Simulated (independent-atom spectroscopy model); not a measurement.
## X-ray reflectivity of CaF₂ / La / BaTiO₃ / InP

Model calculation of the specular X-ray reflectivity by Parratt recursion with Névot-Croce roughness and Henke factors; no beam divergence or background; θ is the grazing angle of incidence, not 2θ. Photon energy 8047.8 eV; layers from the top.

| layer | density (g/cm³) | thickness (nm) | roughness of its top (nm) |
| --- | --- | --- | --- |
| CaF₂ | 2.9 | 25.2 | 0.51 |
| La | 5.4 | 4.09 | 0.16 |
| BaTiO₃ | 5.91 | 3.54 | 0.57 |
| InP | 4.81 | substrate | 0.18 |

```
θ (°)  log₁₀ R
 0.08    -0.01
 0.11    -0.02
 0.14    -0.02
 0.17    -0.03
  0.2    -0.05
 0.23    -0.08
 0.26    -0.29
 0.29    -0.69
 0.32    -0.69
 0.35    -1.53
 0.38    -2.12
 0.41    -1.46
 0.44    -1.59
 0.47    -2.26
  0.5    -3.10
 0.53    -2.41
 0.56    -2.40
 0.59    -2.64
 0.62    -2.73
 0.65    -2.80
 0.68    -3.27
 0.71    -3.65
 0.74    -2.91
 0.77    -2.70
  0.8    -2.89
 0.83    -3.67
 0.86    -3.89
 0.89    -3.07
 0.92    -2.93
 0.95    -3.16
 0.98    -3.95
 1.01    -4.35
 1.04    -3.53
 1.07    -3.40
  1.1    -3.61
 1.13    -4.18
 1.16    -5.02
 1.19    -4.44
 1.22    -4.14
 1.25    -4.02
```

The reflectivity stays below one half from 0.29° on. Away from its ends the grid shows 6 minima deeper than 0.02 in log₁₀ R, and log₁₀ R is -4.0 at 1.25°.
